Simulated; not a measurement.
## How the vibrations of TiAu change with volume

Level of theory: DFT LDA, scalar-relativistic, plane waves, PAW. Cutoff 420 eV, 14×14×14 k-points (Γ-centred), Fermi-Dirac smearing of 0.15 eV. No spin polarisation. Phonons by linear response, acoustic sum rule imposed.

Relaxed structure:
Space group Pm-3m (No. 221). a = 3.192 Å, b = 3.192 Å, c = 3.192 Å, α = 90.00°, β = 90.00°, γ = 90.00°
| atom | site | symmetry | x | y | z |
| --- | --- | --- | --- | --- | --- |
| Ti | 1b | m-3m | 0.5000 | 0.5000 | 0.5000 |
| Au | 1a | m-3m | 0.0000 | 0.0000 | 0.0000 |

In a metal, frequencies depend on the k mesh and the smearing, soft modes most. Spin–orbit coupling is left out, which can shift energies with elements as heavy as these.

Cells at 0.98 and 1.02 times the equilibrium volume were relaxed in shape and atoms as far as symmetry leaves them free; γ = −d ln ν / d ln V, modes matched by rank.

Question: Give the optical frequencies at Γ (cm⁻¹) at the three volumes and the mode Grüneisen parameters.

Answer:
| 0.98 V | V | 1.02 V | γ | degeneracy |
| --- | --- | --- | --- | --- |
| 158 | 148 | 138 | 3.36 | 3 |

Question: What pressures hold the two strained cells, and what bulk modulus follows?

Answer: 3.59 GPa at 0.98 V and -3.21 GPa at 1.02 V, so B = −dP/d ln V ≈ 170 GPa.

Wall-clock times, where recorded: LDA single point (2 runs, 2 atoms), 3.5 to 4.2 s each; LDA cell relaxation (2 atoms), 17 s; LDA phonon run (3 runs), 31 to 33 s each. They ran on one thread of Intel Xeon Platinum 8375C (Ice Lake). The times give a sense of scale, and aren't a controlled comparison. The hosts were shared, so the times are rough. The program was a development build.
